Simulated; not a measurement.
A short materials screen. Bulk modulus and its pressure derivative give the pressure that a small compression needs; a soft, simple solid makes a sensitive pressure gauge, a stiff one a good anvil or seat.

The reference row is fcc Au. Hydrostatic compression by 3 % of the volume (V₀/V = 1.0309), no change of phase.

Methods, by column: B₀, B₀′: r²SCAN, Birch–Murnaghan fit of energy against volume; volume per atom: r²SCAN, relaxed cell.

Runs started from generated or typed cells of the structure named: fcc Au. Not checked to be the ambient phase: BaS2 (C2/c, mS12); RbLuSe2 (R-3m, hR4); Na2Te (anti-fluorite). Spin–orbit coupling is left out unless named.

Working rules: linear estimate = B₀ × compression; P = (B₀/B₀′)[(V₀/V)^B₀′ − 1]; modulus under load = B₀ + B₀′P; relative pressure = P/P_ref.

| crystal | B₀ (GPa) | B₀′ | V (Å³/atom) | linear estimate (GPa) | Murnaghan pressure (GPa) | modulus there (GPa) | pressure (relative) |
|---|---|---|---|---|---|---|---|
| BaS2 (C2/c, mS12) | 37.2 | 4.3 | 29.80 | 1.1 | 1.209 | 42.4 | 0.24 |
| RbLuSe2 (R-3m, hR4) | 41.1 | 4.5 | 29.44 | 1.2 | 1.340 | 47.1 | 0.26 |
| fcc Au, reference | 153 | 5.9 | 17.53 | 4.6 | 5.100 | 183 | 1.00 |
| TaSi2 (P6₂22) | 194 | 4.4 | 14.41 | 5.8 | 6.317 | 222 | 1.80 |
| Na2Te (anti-fluorite) | 20.7 | 4.3 | 32.13 | 0.62 | 0.6730 | 23.6 | 0.132 |

Q: Check the column «pressure (relative)» against the rules: one row is wrong. Find and correct it.

A: The row of TaSi2 shows 1.80. From its own inputs, relative pressure: 6.317/5.100 = 1.24. The other rows agree with the rules.

With the correction: Ranking by relative pressure, highest first: TaSi2 (1.24 ± 0.062), fcc Au (1.00 ± 0.050), RbLuSe2 (R-3m, hR4) (0.26 ± 0.013), BaS2 (C2/c, mS12) (0.24 ± 0.012), Na2Te (anti-fluorite) (0.132 ± 0.0066). The ± follows from allowances picked for this note (B₀ 5 %, B₀′ 0.4), carried to first order and added in quadrature, each row's own inputs moving alone; ≈ joins neighbours closer than their two ± added in quadrature.

B₀′ is the least certain number of such a fit, often by half a unit. Where several phases of a formula are at hand, those over 0.1 eV/atom above the lowest were not drawn (by r²SCAN where it compared them, else by the largest value; a layered or molecular lowest phase counts only with a dispersion term); other phases could lie lower still. Values belong to the structures named, which need not be the stable ones; other polymorphs differ. Rows were sampled with a lean to familiar crystals, related or not, whatever their agreement with measurement; tables with many equal figures were not kept. Limits of the draw: no crystals of layers held by van der Waals forces alone (RbLuSe2 has LuSe2 layers, but Rb ions bind them), B₀′ of 2 to 8; no unfamiliar magnets, and cubic perovskites only if shown or known to be stable. As a rule kept out of such tables: 4f compounds, open-shell compounds run without a Hubbard term, cells found unstable in the tests at hand, cells close to a higher symmetry, and runs set to a pressure or over 12 % in volume from the crystal's fullest run.
